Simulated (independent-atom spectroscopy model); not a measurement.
## X-ray reflectivity of GaAs / CdTe / SiO₂ / NiO / Si

Calculated: specular X-ray reflectivity by Parratt recursion with Névot-Croce roughness and Henke factors; no beam divergence or background; θ is the grazing angle of incidence, not 2θ. Photon energy 8047.8 eV; layers from the top.

| layer | density (g/cm³) | thickness (nm) | roughness of its top (nm) |
| --- | --- | --- | --- |
| GaAs | 5.03 | 10.4 | 0.8 |
| CdTe | 5.04 | 8.91 | 0.59 |
| SiO₂ | 1.91 | 5.34 | 0.77 |
| NiO | 6.02 | 1.91 | 0.47 |
| Si | 2.33 | substrate | 0.42 |

| θ (°) | log₁₀ R |
| --- | --- |
| 0.09 | -0.01 |
| 0.13 | -0.01 |
| 0.17 | -0.02 |
| 0.21 | -0.03 |
| 0.25 | -0.06 |
| 0.29 | -0.18 |
| 0.33 | -0.47 |
| 0.37 | -1.11 |
| 0.41 | -2.28 |
| 0.45 | -1.29 |
| 0.49 | -1.40 |
| 0.53 | -2.29 |
| 0.57 | -2.28 |
| 0.61 | -1.75 |
| 0.65 | -1.88 |
| 0.69 | -2.61 |
| 0.73 | -3.23 |
| 0.77 | -2.50 |
| 0.81 | -2.63 |
| 0.85 | -3.62 |
| 0.89 | -3.32 |
| 0.93 | -2.82 |
| 0.97 | -2.97 |
| 1.01 | -3.73 |
| 1.05 | -3.41 |
| 1.09 | -2.99 |
| 1.13 | -3.04 |
| 1.17 | -3.42 |
| 1.21 | -3.61 |
| 1.25 | -3.35 |
| 1.29 | -3.36 |
| 1.33 | -3.71 |
| 1.37 | -4.15 |
| 1.41 | -3.90 |
| 1.45 | -3.81 |
| 1.49 | -4.08 |
| 1.53 | -4.65 |
| 1.57 | -4.52 |
| 1.61 | -4.34 |
| 1.65 | -4.52 |

The reflectivity stays below one half from 0.33° on. Away from its ends the grid shows 8 minima deeper than 0.02 in log₁₀ R, and log₁₀ R is -4.5 at 1.65°.
